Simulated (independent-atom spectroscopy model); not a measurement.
## Microprobe k-ratios of Yb₂PbS₄

Material: Yb₂PbS₄, density 6.485 g/cm³ (from a DFT-relaxed cell). k-ratios are calculated against notional pure-element standards by Monte Carlo with 8000 tracks; absorption is included, secondary fluorescence is not, and H to Be give no line.

Beam 25 keV at normal incidence, take-off angle 52.5°.

| line | mass share (%) | k-ratio | k / mass fraction | escaping fraction | mean depth (nm) |
| --- | --- | --- | --- | --- | --- |
| Yb Lα | 50.8 | 0.471 | 0.93 | 0.92 | 520 |
| Pb Mα | 30.4 | 0.205 | 0.67 | 0.48 | 630 |
| S Kα | 18.8 | 0.123 | 0.65 | 0.47 | 630 |

Run: 0.96 s of CPU time on 1 thread of Intel(R) Xeon(R) Processor @ 2.60GHz (shared host), peak memory 0.87 GiB. The time includes the standards where they had not yet been cached.
